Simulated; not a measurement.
CaZn2Sb2 in space group P-3m1 (No. 164; Ca on 1a, Zn on 2d, Sb on 2d) at seven volumes, the unnamed program at the LDA level (PAW), shape and atoms relaxed at each. One row is withheld.

| V (Å³/atom) | P (GPa) |
|---|---|
| 21.647 | 6.28 |
| 22.361 | 3.83 |
| 23.074 | 1.76 |
| 23.788 | 0.00 |
| 24.501 | -1.51 |
| 25.215 | ? |
| 25.929 | -3.88 |

### Question
Fit the shown pressures and predict the withheld one.

### Answer
P = (3/2)B₀(x^(7/2) − x^(5/2))[1 + (3/4)(B′ − 4)(x − 1)] with x = (V₀/V)^(2/3). Least squares on the six rows gives V₀ = 23.786 Å³/atom, B₀ = 54.2 GPa, B′ = 4.36. At V = 25.215, x = 0.9619 and P = -2.79 GPa. The run itself gave -2.79 GPa.

The first step of the workflow began from a Materials Project structure, measured or hypothetical; the Crystallography Open Database files this formula in space group No. 164, but the cells were not matched. Its standing as an ambient phase is unchecked. Symmetry was held in the LDA relaxation; of distortions, only those at the zone centre were tested. Spin–orbit coupling is left out wherever it is not named.

Potentials: the later of the program's two PAW sets.
